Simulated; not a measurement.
MgO (rock salt, Fm-3m) under volume change, HSE06 in a plane-wave PAW code, scaled uniformly.

```json
[
 {"V (Å³/atom)": "8.438", "E − E(relaxed) (meV/atom)": "45.7", "P (GPa)": "19.05", "gap on the k-mesh (eV)": "7.63"},
 {"V (Å³/atom)": "8.717", "E − E(relaxed) (meV/atom)": "19.2", "P (GPa)": "11.67", "gap on the k-mesh (eV)": "7.25"},
 {"V (Å³/atom)": "8.995", "E − E(relaxed) (meV/atom)": "4.5", "P (GPa)": "5.37", "gap on the k-mesh (eV)": "6.89"},
 {"V (Å³/atom)": "9.273", "E − E(relaxed) (meV/atom)": "0.0", "P (GPa)": "-0.05", "gap on the k-mesh (eV)": "6.56"},
 {"V (Å³/atom)": "9.551", "E − E(relaxed) (meV/atom)": "4.2", "P (GPa)": "-4.69", "gap on the k-mesh (eV)": "6.25"},
 {"V (Å³/atom)": "9.829", "E − E(relaxed) (meV/atom)": "15.9", "P (GPa)": "-8.68", "gap on the k-mesh (eV)": "5.96"},
 {"V (Å³/atom)": "10.108", "E − E(relaxed) (meV/atom)": "34.0", "P (GPa)": "-12.11", "gap on the k-mesh (eV)": "5.68"}
]
```

Question: What does a third-order Birch–Murnaghan fit give for V₀, B₀ and B′?

Answer: V₀ = 9.27 Å³/atom, B₀ = 167 GPa, B′ = 4.1.

Question: How does the gap respond to pressure near equilibrium?

Answer: dE_g/d ln V ≈ -10.8 eV, so dE_g/dP = −(dE_g/d ln V)/B₀ ≈ 64 meV/GPa (for the gap sampled on this mesh).

The cell was relaxed with PBEsol from a hypothetical tenorite-type start, which turned into rock salt, and then with HSE06. Over both steps the volume per atom changed by -34 %, nearly all of it in the PBEsol step.

Potentials: the later of the program's two PAW sets.
